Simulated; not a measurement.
HfO2:
```
HfO2
1.0
    0.00000     2.52190     2.52190
    2.52190     0.00000     2.52190
    2.52190     2.52190     0.00000
Hf O
1 2
Direct
  0.00000   0.00000   0.00000
  0.25000   0.25000   0.25000
  0.75000   0.75000   0.75000
```

This is the PBEsol-relaxed structure.

Problem. All from DFT-PBEsol with PAW potentials, unless another level is named. Give the Born charges (a third of the trace).

Solution. Hf +5.56, O -2.78 e.

Problem. Give the electronic dielectric constant ε∞ (DFPT).

Solution. 5.38.

Space group Fm-3m (fluorite). This is a known high-temperature phase of the composition, computed here at zero pressure and temperature. The PBEsol relaxation kept the symmetry of its start; its stability against distortions is not shown here. No spin polarisation was allowed. Scalar-relativistic: spin–orbit coupling is off unless named, which matters more the heavier the elements.

Potentials: the later of the program's two PAW sets.
